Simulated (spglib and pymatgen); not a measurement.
Simulated powder pattern, Cu Kα1, λ = 1.54056 Å (kinematic, ideal powder, no thermal factors, no anomalous dispersion; the 14 strongest lines at most, above 1 %, up to 2θ = 90°):

```tsv
2θ (°)	I/Imax (%)
26.07	100
30.19	33
43.22	56
51.17	50
53.62	10
62.77	9.1
69.16	21
71.22	14
79.27	19
85.15	16
```

Which structure gives this pattern?
A. PbS, Pnma (No. 62), a = 12.0278 Å, b = 4.2250 Å, c = 4.2750 Å, α = β = γ = 90.00°
B. NaF, Fm-3m (No. 225), a = b = c = 4.5718 Å, α = β = γ = 90.00°
C. TePb, Fm-3m (No. 225), a = b = c = 6.5418 Å, α = β = γ = 90.00°
D. PbF2, Fm-3m (No. 225), a = b = c = 5.9159 Å, α = β = γ = 90.00°

D, PbF2, Fm-3m (No. 225), a = b = c = 5.9159 Å, α = β = γ = 90.00°

Other candidates: PbS, DFT-relaxed, Materials Project mp-1078500; TePb, DFT-relaxed, Materials Project mp-19717; NaF, DFT-relaxed, Materials Project mp-682.

The structure is the DFT-relaxed one (GGA, GGA+U or r2SCAN) of Materials Project entry mp-315. Analysis: spglib and pymatgen, 0.01 Å.
